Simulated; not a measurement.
TlBr:
```yaml
crystal:
  lattice:
    - [2.27095, 1.31113, 3.70424]
    - [-2.27095, 1.31113, 3.70424]
    - [0.00000, -2.62227, 3.70424]
  atoms:
    - { symbol: Tl, position: [0.50000, 0.50000, 0.50000] }
    - { symbol: Br, position: [0.00000, 0.00000, 0.00000] }
```

Relaxed with LDA. Special points in fractions of this cell's reciprocal vectors: Γ (0.000, 0.000, 0.000); T (0.500, 0.500, 0.500); H2 (0.750, 0.250, 0.500); H0 (0.500, -0.250, 0.250); L (0.500, 0.000, 0.000); S0 (0.375, -0.375, 0.000); S2 (0.625, 0.000, 0.375); F (0.500, 0.000, 0.500).

Task: List the band energies nearest the valence-band maximum at these points for LDA (plane waves, PAW).

Result: In eV from the valence-band maximum; about four levels below and three above (degenerate sets whole), none deeper than 8.9 eV; points with the same levels are listed once.

| k | below | above |
|---|---|---|
| Γ | -4.63 -2.21 -2.21 -2.21 | 6.18 6.18 6.19 |
| T | -5.99 -1.97 -1.97 0.00 | 1.48 3.69 3.69 |
| H2 | -5.03 -3.42 -3.42 -1.11 | 3.49 4.82 4.83 |
| L | -6.00 -1.97 -1.97 0.00 | 1.49 3.70 3.70 |
| S0 | -5.13 -3.64 -2.55 -1.78 | 3.82 4.94 4.98 |
| F | -4.33 -3.92 -2.88 -2.88 | 5.17 5.17 5.97 5.97 |

Space group Fm-3m (rock salt). A made-up cell: these elements were put on the sites of a structure type; the Crystallography Open Database copy checked does not list it. COD files the formula under space group No. 221, so this cell is another polymorph or a model. Its standing as an ambient phase is unchecked. Symmetry was held in the LDA relaxation; phonons on a q-mesh show no instability. The volume moved by -15 % from the start of the relaxation. Point labels and valley counts follow the cell and symmetry of the run, lower than the named group. Spin–orbit coupling is left out wherever it is not named.

Potentials: the later of the program's two PAW sets.
